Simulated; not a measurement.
**How far is this NbH from the hull?**

These are results of an electronic-structure code, DFT PBE, scalar-relativistic, plane waves, PAW, not measurements. Settings: cutoff 420 eV, Γ-centred meshes spaced at most about 0.3 Å⁻¹, and about 0.25 Å⁻¹ or finer for metals (2π included), Gaussian smearing. No spin polarisation.

Formation energies are uncorrected and refer to the elements' standard structures at the same level (H₂ as a molecule).

All energies are static (0 K, no zero-point motion). With hydrogen, zero-point motion can shift formation energies by some tens of meV/atom.

The competitors are the elements and 2 reference phases of this chemical system (from databases or known types: NbH, NbH2), relaxed at the same level; other known phases may be missing.

The candidate was reached from: InNi type (P6/mmm).

Space group P6/mmm (No. 191). a = 5.021 Å, b = 5.021 Å, c = 2.838 Å, α = 90.00°, β = 90.00°, γ = 120.00°
| atom | site | symmetry | x | y | z |
| --- | --- | --- | --- | --- | --- |
| Nb | 2d | -6m2 | 0.6667 | 0.3333 | 0.5000 |
| Nb | 1a | 6/mmm | 0.0000 | 0.0000 | 0.0000 |
| H | 3f | mmm | 0.0000 | 0.5000 | 0.0000 |

The lowest competing mixture at this composition:

| phase | space group | source | share of atoms | ΔE_f (eV/atom) |
| --- | --- | --- | --- | --- |
| Nb | - | element | 0.2500 | 0.000 |
| NbH2 | Fm-3m (No. 225) | COD | 0.7500 | -0.245 |

Question: What are the hull's energy here, the candidate's formation energy and its margin?

Answer: The hull lies at -0.184 eV/atom, the weighted sum of the last column. The candidate has -0.026 eV/atom, which is 158 meV/atom above it. The candidate matches no cell in the subsets of the Crystallography Open Database and the Materials Project at hand. It is metastable at best. Whether it is a true minimum wasn't tested by phonons.
